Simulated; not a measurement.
Method: DFT PBE, scalar-relativistic, plane waves, PAW. Cutoff 420 eV, Γ-centred meshes of about 0.25 Å⁻¹ or finer for metals and 0.3 Å⁻¹ for insulators (2π included), Gaussian smearing. No spin polarisation.

A search for Ta2Bi2O relaxed 27 candidates briefly (structure types from databases with the species swapped, cells proposed by chemical analogy and random cells on Wyckoff sites, of up to 10 atoms) and refined the best few, then tested the leader with random kicks and phonons.

Energies over the elements count from the elements' standard structures at the same level (O₂ as a molecule), with no fitted energy shifts.

**Question.** What did the search find?

**Answer.** Space group Cmce (No. 64), orthorhombic, a = 14.832 Å, b = 5.788 Å, c = 5.785 Å. Ta has 2 O at 2.06 Å, 4 Ta at 2.91–2.92 Å, 2 Bi at 2.94 Å, 2 Bi at 3.27 Å and 1 Ta at 3.59 Å; Bi is surrounded by 2 Ta at 2.94 Å and 2 Ta at 3.27 Å; O is surrounded by 4 Ta at 2.06 Å. It came from a cell proposed by chemical analogy (I4/mmm), after a further fall when its atoms were moved at random. Its energy over the elements is −0.57 eV/atom, and it has no gap on the mesh. Its phonons show no imaginary mode at Γ, the only point computed. With its atoms moved at random it came back.

Space group Cmce (No. 64). a = 14.832 Å, b = 5.788 Å, c = 5.785 Å, α = 90.00°, β = 90.00°, γ = 90.00°
```tsv
atom	site	symmetry	x	y	z
Ta	8f	m..	0.5000	0.7805	0.7197
Bi	8d	2..	0.3428	0.0000	0.5000
O	4b	2/m..	0.5000	0.0000	0.0000
```

It is the lowest that this search found, not a proven ground state; larger cells weren't tried, and a mixture of other phases may lie lower. Spin–orbit coupling, which can matter for Bi and Ta, is left out. The runs of the search kept here took about 260 CPU minutes on Intel(R) Xeon(R) Processor @ 2.70GHz, a shared host. Some types were kept out of the candidates beforehand, so the set may lack a known form.
